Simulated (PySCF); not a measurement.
**Data sheet of SZn (SMILES [S]=[Zn])**

**Molecular properties.** Dipole moment: 5.31 D (B3LYP/def2-TZVPD, PySCF) [1]. Dipole moment: 5.66 D (CAM-B3LYP/def2-TZVPD, PySCF) [2]. Dipole moment: 5.79 D (M06-2X/def2-TZVPD, PySCF) [2]. Dipole moment: 4.99 D (PBE/def2-TZVPD, PySCF) [2]. Dipole moment: 5.41 D (r2SCAN/def2-TZVPD, PySCF) [1]. Highest occupied level: -6.35 eV (B3LYP/def2-TZVPD, PySCF) [1]. Highest occupied level: -7.81 eV (CAM-B3LYP/def2-TZVPD, PySCF) [2]. Highest occupied level: -7.59 eV (M06-2X/def2-TZVPD, PySCF) [2]. Highest occupied level: -5.52 eV (PBE/def2-TZVPD, PySCF) [2]. Highest occupied level: -5.67 eV (r2SCAN/def2-TZVPD, PySCF) [1]. Mean static polarisability: 60.3 bohr³ (B3LYP/def2-TZVPD, PySCF) [1]. Mean static polarisability: 59.3 bohr³ (CAM-B3LYP/def2-TZVPD, PySCF) [2]. Mean static polarisability: 58.6 bohr³ (M06-2X/def2-TZVPD, PySCF) [2]. Mean static polarisability: 59.6 bohr³ (PBE/def2-TZVPD, PySCF) [2]. Mean static polarisability: 61.1 bohr³ (r2SCAN/def2-TZVPD, PySCF) [1]. Orbital gap: 1.85 eV (B3LYP/def2-TZVPD, PySCF) [1]. Orbital gap: 4.47 eV (CAM-B3LYP/def2-TZVPD, PySCF) [2]. Orbital gap: 3.96 eV (M06-2X/def2-TZVPD, PySCF) [2]. Orbital gap: 0.54 eV (PBE/def2-TZVPD, PySCF) [2]. Orbital gap: 0.77 eV (r2SCAN/def2-TZVPD, PySCF) [1].

[1] gas phase, geometry B3LYP-D3(BJ)/def2-TZVP. [2] gas phase, geometry PBE0-D3(BJ)/def2-TZVP.

Read each number with its level of theory.
